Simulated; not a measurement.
With DFT-PBE with PAW potentials, MgCdO$_{2}$ in the trigonal phase (P3m1; Cd on 1b, O on 1b, Mg on 1c, O on 1c) relaxes to a = 3.437 Å, c = 5.665 Å. Cd has 4 nearest neighbours from 2.18 Å (tetrahedral); O on 1b has 4 nearest neighbours from 2.06 Å (tetrahedral); Mg has 4 nearest neighbours from 1.97 Å (tetrahedral). Its formation energy from the elements is -1.75 eV/atom, with no fitted shifts.

The Kohn–Sham gap is 0.84 eV (direct). The valence maximum lies at Γ and the conduction minimum at Γ. Gap from PBE with spin–orbit coupling: 0.83 eV. The electron mass is 0.20 mₑ (isotropic).

The bulk modulus is 97.5 GPa.

The start of the workflow was typed in or built on a structure type; neither database checked (COD, Materials Project) lists it. Its standing as an ambient phase is unchecked. Symmetry was held in the PBE relaxation; whether a distortion lowers the energy is not shown. The references are the lowest solids computed at this level, not always the standard phases (solids in place of the gases). Spin–orbit coupling is left out wherever it is not named.

Potentials: the earlier of the program's two PAW sets.
